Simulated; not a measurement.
Input:

Input:
```yaml
crystal:
  lattice:
    - [3.2281883185, 0.0, 0.0]
    - [-1.6140941593, 2.795693092, 0.0]
    - [0.0, 0.0, 5.1478961159]
  atoms:
    - { symbol: Mg, position: [0.3333333333, 0.6666666667, 0.25] }
    - { symbol: Mg, position: [0.6666666667, 0.3333333333, 0.75] }
kpoints:
  mp_grid: { grid: [15, 15, 8] }
hamiltonian:
  xc: r2scan
  dispersion: d4
  pseudopotentials: { paw: { folder: ./paw }, kind: paw }
scf:
  occupations: { method: gaussian, width: 0.1 }
relax:
  f_tol: 0.01
  max_steps: 60
  cell: { stress_tol: 0.008 }
output: { eigenvalues: true }
```

Output (shortened):

```
Pseudopotential: Mg, paw, valence charge 10
Functional definition: r2SCAN
Crystal: 2 atoms, lattice volume = 46.460 Å³
Basis set: ecut = 500 eV, 1165 PW (Γ), exchange–correlation on 96×96×160 points (64 copies of the dense FFT grid, shifted against one another)
Bands: 14, of which v1, the nominal top of the filled ones, is band 10 counted from 1 (9 counted from 0)
Symmetry: 24 space group operations
Space group: P63/mmc (ITA 194), of the structure as read, at distance tolerance 3.6e-5 Å
k-points: 135 of 1800
iter 1 solved again at ethr=5.65e-4 eV; its pass at ethr=3.10e-3 eV (dr2=1.13e-1 eV) is discarded
SCF iter   1: F=—  HF=-3852.814376 eV  |F-HF|=—  |Δ(HF+E_count)|=         —  Δρ=1.47e-2  dr2=1.13e-1  dr2_τ=5.21e-4  ethr=5.65e-4  ⟨swp⟩=1.0  Hψ=13237  notcnv=0
preconditioner: auto → none
SCF iter   2: F=—  HF=-3852.904113 eV  |F-HF|=—  |Δ(HF+E_count)|=   8.97e-2  Δρ=1.08e-2  dr2=6.94e-2  dr2_τ=2.26e-4  ethr=5.64e-4  ⟨swp⟩=2.0  Hψ=2698  notcnv=0
SCF iter   3: F=—  HF=-3852.923425 eV  |F-HF|=—  |Δ(HF+E_count)|=   1.93e-2  Δρ=2.22e-3  dr2=8.50e-4  dr2_τ=5.32e-5  ethr=3.47e-4  ⟨swp⟩=2.0  Hψ=2707  notcnv=0
SCF iter   4: F=—  HF=-3852.923291 eV  |F-HF|=—  |Δ(HF+E_count)|=   1.34e-4  Δρ=2.50e-4  dr2=1.94e-5  dr2_τ=1.80e-6  ethr=4.25e-6  ⟨swp⟩=2.0  Hψ=2983  notcnv=0
SCF iter   5: F=—  HF=-3852.923327 eV  |F-HF|=—  |Δ(HF+E_count)|=   3.67e-5  Δρ=4.67e-5  dr2=9.21e-7  dr2_τ=2.10e-8  ethr=9.69e-8  ⟨swp⟩=3.0  Hψ=3276  notcnv=0
SCF iter   6: F=-3852.923328 eV  HF=-3852.923328 eV  |F-HF|=3.49e-8  |Δ(HF+E_count)|=   4.74e-7  Δρ=1.17e-5  dr2=8.04e-8  dr2_τ=1.79e-9  ethr=5.00e-10  ⟨swp⟩=6.3  Hψ=8013  notcnv=0
WARN: dispersion: an atom stands within reach of a switch of its C6 between two reference coordination numbers of its element …
SCF 1 converged in 6 iterations: F = -3852.923328 eV  dr2 = 8.04e-8
relax step   1: F+E_penalty+E_count = -3852.92332771 eV  Δ(F+E_penalty+E_count) = +0.000e0 eV  max|allowed force component| = 4.857e-17 eV/Å  Δτ_max = 0.0000 Å  P = +0.024 GPa  Ω = 46.460 Å³  (6 SCF iters, dr2 threshold 1.00e-7 eV, accepted)
Crystal: 2 atoms, lattice volume = 46.486 Å³
iter 1 solved again at ethr=5.01e-10 eV; its pass at ethr=3.10e-3 eV (dr2=1.00e-7 eV) is discarded
SCF iter   1: F=—  HF=-3852.923226 eV  |F-HF|=—  |Δ(HF+E_count)|=         —  Δρ=1.34e-5  dr2=1.03e-7  dr2_τ=3.27e-7  ethr=5.01e-10  ⟨swp⟩=2.0  Hψ=13001  notcnv=0
preconditioner: auto → none
SCF iter   2: F=—  HF=-3852.923226 eV  |F-HF|=—  |Δ(HF+E_count)|=   7.65e-7  Δρ=4.08e-6  dr2=7.77e-9  dr2_τ=2.82e-10  ethr=5.01e-10  ⟨swp⟩=2.0  Hψ=3261  notcnv=0
SCF iter   3: F=-3852.923226 eV  HF=-3852.923226 eV  |F-HF|=5.81e-10  |Δ(HF+E_count)|=   3.32e-9  Δρ=1.83e-6  dr2=7.53e-10  dr2_τ=7.52e-12  ethr=9.46e-12  ⟨swp⟩=4.2  Hψ=6233  notcnv=0
WARN: dispersion: an atom stands within reach of a switch of its C6 between two reference coordination numbers of its element …
SCF 2 converged in 3 iterations: F = -3852.923226 eV  dr2 = 7.53e-10
relax step   2: F+E_penalty+E_count = -3852.92322644 eV  Δ(F+E_penalty+E_count) = +1.013e-4 eV  max|allowed force component| = 2.776e-17 eV/Å  Δτ_max = 0.0000 Å  P = -1.021 GPa  Ω = 46.486 Å³  energy of the carried Pulay correction = -4.009e-6 eV  (3 SCF …
Crystal: 2 atoms, lattice volume = 46.461 Å³
iter 1 solved again at ethr=3.84e-11 eV; its pass at ethr=3.10e-3 eV (dr2=7.68e-9 eV) is discarded
SCF iter   1: F=—  HF=-3852.923326 eV  |F-HF|=—  |Δ(HF+E_count)|=         —  Δρ=2.70e-6  dr2=3.21e-9  dr2_τ=3.20e-7  ethr=3.84e-11  ⟨swp⟩=3.2  Hψ=14536  notcnv=0
preconditioner: auto → none
SCF iter   2: F=—  HF=-3852.923328 eV  |F-HF|=—  |Δ(HF+E_count)|=   1.26e-6  Δρ=3.12e-6  dr2=4.85e-9  dr2_τ=4.44e-11  ethr=1.61e-11  ⟨swp⟩=3.0  Hψ=3542  notcnv=0
SCF iter   3: F=—  HF=-3852.923328 eV  |F-HF|=—  |Δ(HF+E_count)|=   2.67e-9  Δρ=1.08e-6  dr2=5.67e-10  dr2_τ=1.05e-11  ethr=1.61e-11  ⟨swp⟩=3.0  Hψ=3261  notcnv=0
SCF iter   4: F=—  HF=-3852.923328 eV  |F-HF|=—  |Δ(HF+E_count)|=  1.16e-10  Δρ=2.27e-7  dr2=1.50e-11  dr2_τ=1.67e-13  ethr=2.83e-12  ⟨swp⟩=1.8  Hψ=2066  notcnv=0
SCF iter   5: F=-3852.923328 eV  HF=-3852.923328 eV  |F-HF|=4.55e-13  |Δ(HF+E_count)|=  9.09e-13  Δρ=3.39e-8  dr2=2.96e-13  dr2_τ=1.19e-14  ethr=1.00e-12  ⟨swp⟩=3.2  Hψ=7349  notcnv=0
WARN: dispersion: an atom stands within reach of a switch of its C6 between two reference coordination numbers of its element …
SCF 3 converged in 5 iterations: F = -3852.923328 eV  dr2 = 2.96e-13
relax step   3: F+E_penalty+E_count = -3852.92332764 eV  Δ(F+E_penalty+E_count) = +6.910e-8 eV  max|allowed force component| = 3.007e-17 eV/Å  Δτ_max = 0.0000 Å  P = -0.018 GPa  Ω = 46.461 Å³  energy of the carried Pulay correction = -9.563e-8 eV  (5 SCF iters, accepted)
Crystal: 2 atoms, lattice volume = 46.460 Å³
iter 1 solved again at ethr=1.00e-12 eV; its pass at ethr=3.10e-3 eV (dr2=9.13e-13 eV) is discarded
SCF iter   1: F=—  HF=-3852.923328 eV  |F-HF|=—  |Δ(HF+E_count)|=         —  Δρ=3.67e-8  dr2=5.95e-13  dr2_τ=3.01e-11  ethr=1.00e-12  ⟨swp⟩=2.0  Hψ=12711  notcnv=0
preconditioner: auto → none
SCF iter   2: F=-3852.923328 eV  HF=-3852.923328 eV  |F-HF|=1.36e-12  |Δ(HF+E_count)|=  1.19e-10  Δρ=3.89e-8  dr2=6.66e-13  dr2_τ=6.89e-15  ethr=1.00e-12  ⟨swp⟩=3.1  Hψ=5159  notcnv=0
WARN: dispersion: an atom stands within reach of a switch of its C6 between two reference coordination numbers of its element …
SCF 4 converged in 2 iterations: F = -3852.923328 eV  dr2 = 6.66e-13
relax step   4: F+E_penalty+E_count = -3852.92332769 eV  Δ(F+E_penalty+E_count) = -5.360e-8 eV  max|allowed force component| = 7.401e-17 eV/Å  Δτ_max = 0.0000 Å  P = -0.002 GPa  Ω = 46.460 Å³  energy of the carried Pulay correction = -5.758e-8 eV  (2 SCF …
Crystal: 2 atoms, lattice volume = 46.460 Å³
iter 1 solved again at ethr=4.27e-8 eV; its pass at ethr=3.10e-3 eV (dr2=8.53e-6 eV) is discarded
SCF iter   1: F=—  HF=-3852.923327 eV  |F-HF|=—  |Δ(HF+E_count)|=         —  Δρ=2.87e-7  dr2=1.12e-11  dr2_τ=1.54e-12  ethr=4.27e-8  ⟨swp⟩=3.2  Hψ=15742  notcnv=0
preconditioner: auto → none
SCF iter   2: F=—  HF=-3852.923328 eV  |F-HF|=—  |Δ(HF+E_count)|=   4.84e-7  Δρ=2.09e-7  dr2=6.06e-12  dr2_τ=1.59e-12  ethr=5.60e-14 (applied; sched 1.00e-12)  ⟨swp⟩=3.4  Hψ=4711  notcnv=0
SCF iter   3: F=—  HF=-3852.923328 eV  |F-HF|=—  |Δ(HF+E_count)|=  6.82e-12  Δρ=1.16e-7  dr2=1.82e-12  dr2_τ=2.56e-13  ethr=3.03e-14 (applied; sched 1.00e-12)  ⟨swp⟩=2.0  Hψ=2970  notcnv=0
SCF iter   4: F=-3852.923328 eV  HF=-3852.923328 eV  |F-HF|=1.36e-12  |Δ(HF+E_count)|=  1.82e-12  Δρ=5.60e-9  dr2=5.15e-15  dr2_τ=1.40e-15  ethr=1.00e-12  ⟨swp⟩=3.1  Hψ=7461  notcnv=0
WARN: dispersion: an atom stands within reach of a switch of its C6 between two reference coordination numbers of its element …
SCF 5 converged in 4 iterations: F = -3852.923328 eV  dr2 = 5.15e-15
relax step   5: F+E_penalty+E_count = -3852.92332769 eV  Δ(F+E_penalty+E_count) = -4.547e-13 eV  max|allowed force component| = 7.633e-17 eV/Å  Δτ_max = 0.0000 Å  P = -0.002 GPa  Ω = 46.460 Å³  stress off target by 6.65e-3 GPa  SCF on the basis re-selected at …
basis re-selected at this cell: Δ(F+E_penalty+E_count) = -4.547e-13 eV, ΔP =  0.000 GPa vs the last step
the relaxation is at rest under the 24 symmetry operations that the run kept from its start: a minimum is not shown …
dispersion: the relaxed geometry stands within reach of a switch of an atom's C6, across which e_disp changes (each atom's share, over what another start of …
SCF converged after 4 iterations
Stability not checked: this state was not tested for a lower state beside it, because too few of the mixer's solves of this state at the end of the SCF gave a …
Free energy (F): -3852.923328 eV
Harris-Foulkes:  -3852.923328 eV  (|F-HF|=1.36e-12)
Internal energy: -3852.919363 eV  (E = F + TS)
E sigma→0 (E₀):  -3852.921345 eV
Entropy (-TS):   -0.003965 eV (-1.982 meV/atom)
Fermi energy:    5.535548 eV
--- Per-component energies (eV) ---
  E_band       = -746.316593
  E_kinetic    = 136.846274
  E_local      = -3440.504046  (includes V_loc(G=0)·N_el)
  E_nonlocal   = 391.501670
  E_hartree    = 1174.634732
  E_xc         = -47.806623
  E_vxc        = -68.885512  (∫ρ·V_xc dr)
  E_paw        = -610.002848  (= ΣΔE_a)
  E_vpaw       = -118.796873  (= ΣTr[D̂ρ^β])
  E_aug_tail   = -0.000044  (compensation charges beyond the density's cutoff)
  E_vtau       = 4.252474  (kinetic-family band-sum trace: ∫τ·v_τ [+ j·A + Jᵃ·Aᵃ] dr)
  E_ewald      = -1457.422785
  E_disp       = -0.113277  (pairwise vdW)
  E_core_change = -0.052416  (= ΣΔE_core)
  E_smearing   = -0.003965  (= −TS)
  E_closure    =  0.000000  (closes the sum)
  Σ components = -3852.923328   (vs F -3852.923328, Δ=0.00e0)
  [band-id]    e_kinetic+e_local+e_nonlocal+2·e_hartree+e_vxc+e_vpaw+e_augmentation_tail+e_vtau = -746.316592   (vs E_band -746.316593, Δ=4.76e-7)
--- Forces (eV/Å), atoms counted from 1 ---
  atom   1  Mg     0.00000000     0.00000000     0.00000000
  atom   2  Mg     0.00000000     0.00000000     0.00000000
  max |Σ_I F_I| component: 4.63e-18 eV/Å
--- Stress (GPa, compression-positive) ---
        0.000263       0.000000       0.000000
        0.000000       0.000263       0.000000
        0.000000       0.000000      -0.006646
  P = ⅓ Tr σ = -0.0020 GPa (-0.020 kbar)
--- Band table (eV; the first three rows and the last of 135) ---
  k-point 0: bands = ["-73.4812", "-73.4781", "-38.5943", "-38.5657", "-38.5657", "-38.5603", "-38.5603", "-38.5594", "-1.8061", "3.7517", "4.5166", "16.9419", "16.9419", "17.0619"]
  k-point 1: bands = ["-73.4811", "-73.4782", "-38.5930", "-38.5655", "-38.5655", "-38.5607", "-38.5605", "-38.5605", "-1.7109", "2.7225", "5.7098", "17.0153", "17.0153", "17.1237"]
  k-point 2: bands = ["-73.4807", "-73.4785", "-38.5892", "-38.5649", "-38.5649", "-38.5645", "-38.5611", "-38.5611", "-1.4259", "1.5538", "7.3700", "15.4435", "17.2256", "17.2256"]
  k-point 134: bands = ["-73.4778", "-73.4778", "-38.5867", "-38.5867", "-38.5789", "-38.5789", "-38.5658", "-38.5658", "5.6584", "5.6584", "6.1215", "6.1215", "7.3094", "7.3094"]
--- Relaxed structure (4 steps of the walk, 3 accepted, 1 SCFs on fresh bases) ---
  F+E_penalty+E_count = -3852.92332769 eV   max|allowed force component| = 7.633e-17 eV/Å   (the final SCF, on the basis selected at the relaxed cell)
  cell:  # Å, volume = 46.4603 Å³
    - [3.2282026481614188, 2.886766600647757e-11, 0.0]
    - [-1.6141013241057094, 2.795705501857553, 0.0]
    - [0.0, 0.0, 5.147891835013082]
  atoms:
    - { symbol: Mg, position: [0.3333333333333333, 0.6666666666666667, 0.25] }
    - { symbol: Mg, position: [0.6666666666666666, 0.33333333333333337, 0.7500000000000001] }
```

Cost: about 40 core-seconds (a rough figure) on shared cores.

Space group P6_3/mmc (hcp (Mg type)). The r²SCAN+D4 relaxation kept the symmetry of its start. The pairwise dispersion correction was not fitted to metals, and here it likely distorts the result: the relaxed cell lies near a switch of D4's C6 coefficients, and the pressure goes from +0.024 to -1.021 GPa as the volume goes from 46.460 to 46.486 Å³. That is far too stiff for magnesium, so neither this response nor the relaxed cell's shape should be taken as a property of the metal.

Potentials: the earlier of the program's two PAW sets. The files were generated under PBE; for other functionals the program regenerates the frozen cores, and for LDA and PBEsol the local potential too.

The program is a plane-wave DFT code.
